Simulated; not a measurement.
MgSe (zinc blende), relaxed with PBE (plane waves, PAW): a = b = c = 5.995 Å, α = β = γ = 90.00°.

| Item | Value |
|---|---|
| gap (eV) | 2.54 |
| ΔH_f (eV/atom) | -1.26 |
| B₀ by P(V) fit (GPa) | 44.9 |
| electron conductivity mass (mₑ) | 0.19 |

The same phase is relaxed and computed with r²SCAN in the same code. What are the cell and these values now?

a = 5.947 Å, b = 5.947 Å, c = 5.947 Å, α = 90.00°, β = 90.00°, γ = 90.00°.

gap (eV): 3.33
ΔH_f (eV/atom): -1.47
B₀ by P(V) fit (GPa): 49.6
electron conductivity mass (mₑ): 0.21

Standing as an ambient phase not checked: MgSe, zinc blende. All cells were relaxed under the symmetry of their starts (and spin orders); stability against distortions was not tested throughout. Scalar-relativistic: spin–orbit coupling is off unless named, which matters more the heavier the elements.

Potentials: the later of the program's two PAW sets.

The program is a plane-wave DFT code.

Formation energies count from the lowest solids of the elements computed at the same level, not from gases.
